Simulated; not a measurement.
A starting guess for BiB:

```yaml
crystal:
  lattice:
    - [3.57078, 0.00000, 0.00000]
    - [0.00000, 3.57078, 0.00000]
    - [0.00000, 0.00000, 6.28745]
  atoms:
    - { symbol: B, position: [0.00000, 0.50000, 0.00000] }
    - { symbol: B, position: [0.50000, 0.00000, 0.50000] }
    - { symbol: Bi, position: [0.00000, 0.00000, 0.25000] }
    - { symbol: Bi, position: [0.00000, 0.00000, 0.75000] }
```

Problem. What pressure does the unnamed program at the PBE level (PAW) find here?

Solution. 9.8 GPa.

Problem. Cell and atoms are relaxed under the start's symmetry. What changes?

Solution. The volume grows by 11.4 % and the energy changes by -93 meV/atom; space group P4_2/mmc. Structure at the end of this first relaxation, on a coarse k-mesh:
```yaml
crystal:
  lattice:
    - [3.63681, 0.00000, 0.00000]
    - [0.00000, 3.63681, 0.00000]
    - [0.00000, 0.00000, 6.75447]
  atoms:
    - { symbol: B, position: [0.00000, 0.50000, 0.00000] }
    - { symbol: B, position: [0.50000, 0.00000, 0.50000] }
    - { symbol: Bi, position: [0.00000, 0.00000, 0.25000] }
    - { symbol: Bi, position: [0.00000, 0.00000, 0.75000] }
```

The cell is a constructed one: a structure type filled with these elements; neither database checked (COD, Materials Project) lists it. Whether it is the stable phase at ambient conditions was not checked. The cell was relaxed with PBE under the symmetry of its start; whether a distortion lowers the energy is not shown. Scalar-relativistic: spin–orbit coupling is off unless named, which matters more the heavier the elements.

Potentials: the later of the program's two PAW sets.
